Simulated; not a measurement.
TiS₂ (CdI2 type, P-3m1), plane-wave PAW r²SCAN+D4. The conduction-band minimum lies at L, with 3 equivalent valleys. Second derivatives d²E/dk² of the lowest band at one valley (eV·Å²), along Cartesian directions:

| direction | d²E/dk² |
|---|---|
| [100] | 25.55 |
| [010] | 5.817 |
| [001] | 7.006 |
| [110] | 15.70 |
| [101] | 16.30 |
| [011] | 2.374 |

Find the principal effective masses, the density-of-states mass and the conductivity mass.

Off-diagonal terms follow from H_xy = H[110] − (H_xx + H_yy)/2, and m*/mₑ = 7.620 eV·Å² over each eigenvalue: 0.30, 0.73, 3.3. One valley's DOS mass (m₁m₂m₃)^(1/3) = 0.89, conductivity mass 3/(Σ 1/mᵢ) = 0.60 mₑ.

What effective density of states Nc follows at 300 K for parabolic valleys?

Nc = 2.509e19 × 3 × (0.89)^(3/2) ≈ 6.3e19 cm⁻³.

With the computed static dielectric constant 145 (mean of the diagonal), estimate a hydrogenic donor's binding energy and radius.

E = 13.606 eV × 0.60/145² ≈ 0.39 meV; a = 0.529 Å × ε/m* ≈ 130 Å. Semilocal masses tend to be too small where the gap is.

Symmetry was held in the r²SCAN+D4 relaxation; phonons on a q-mesh show no instability. No spin polarisation was allowed.

Potentials: the earlier of the program's two PAW sets.
